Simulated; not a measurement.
An input:

Input:
```yaml
crystal:
  lattice:
    - [0.0, 3.1908106357, 3.1908106357]
    - [3.1908106357, 0.0, 3.1908106357]
    - [3.1908106357, 3.1908106357, 0.0]
  atoms:
    - { symbol: K, position: [0.0, 0.0, 0.0] }
    - { symbol: Cl, position: [0.5, 0.5, 0.5] }
kpoints:
  mp_grid: { grid: [8, 8, 8] }
  band_path:
    path:
      - [[0.0, 0.0, 0.0], [0.5, 0.0, 0.5], [0.625, 0.25, 0.625]]  # Γ-X-U
      - [[0.375, 0.375, 0.75], [0.0, 0.0, 0.0], [0.5, 0.5, 0.5], [0.5, 0.25, 0.75], [0.5, 0.0, 0.5]]  # K-Γ-L-W-X
      - [VBM, CBM]
    npoints: 18
basis: { xc_grid: 2 }
hamiltonian:
  xc: pbe
  pseudopotentials: { kind: paw }
scf:
  n_extra_bands: 8
  convergence: { dr2_threshold: 0.0000000001 }
  occupations: { method: fixed }
checkpoint: { write: static.run }
output:
  forces: true
  stress: true
  eigenvalues: true
  cutoff_correction: 700 eV
  dos:
    e_range: [-15.0, 12.0]
    de: 0.05
    nscf_kmesh: { grid: [11, 11, 11] }
    projected: { site_lists: { cell: [Cl, K] } }
```

### Question
How many symmetry operations and irreducible k-points will the run report?

### Answer
48 operations, 29 of 512 k-points.

### Question
With a cutoff of 420 eV, how many plane waves at Γ?

### Answer
1243.

It took very roughly 8 core-seconds on shared server cores.

Space group Fm-3m (rock salt). Symmetry was held in the PBE relaxation.

Potentials: the later of the program's two PAW sets.

The program is a plane-wave DFT code.
